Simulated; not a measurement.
An input:

Input:
```yaml
crystal:
  lattice:
    - [-1.58, 1.58, 1.58]
    - [1.58, -1.58, 1.58]
    - [1.58, 1.58, -1.58]
  atoms:
    - { symbol: W, position: [0.0, 0.0, 0.0] }
kpoints:
  mp_grid: { grid: [15, 15, 15] }
basis: { xc_grid: 2 }
hamiltonian:
  xc: pbe
  pseudopotentials: { kind: paw }
scf:
  occupations: { method: gaussian, width: 0.1 }
relax:
  f_tol: 0.02
  max_steps: 150
  cell: {}
output: { eigenvalues: true }
```

**Question.** How many symmetry operations and irreducible k-points will the run report?

**Answer.** 48 operations, 120 of 3375 k-points.

**Question.** With a cutoff of 420 eV, how many plane waves at Γ?

**Answer.** 321.

It took around 8 core-seconds (rough) on shared server cores.

Space group Im-3m (bcc (W type)). The cell was relaxed with PBE under the symmetry of its start. No spin polarisation was allowed. Scalar-relativistic: spin–orbit coupling is off unless named, which matters more the heavier the elements.

Potentials: the later of the program's two PAW sets.

The program is a plane-wave DFT code.
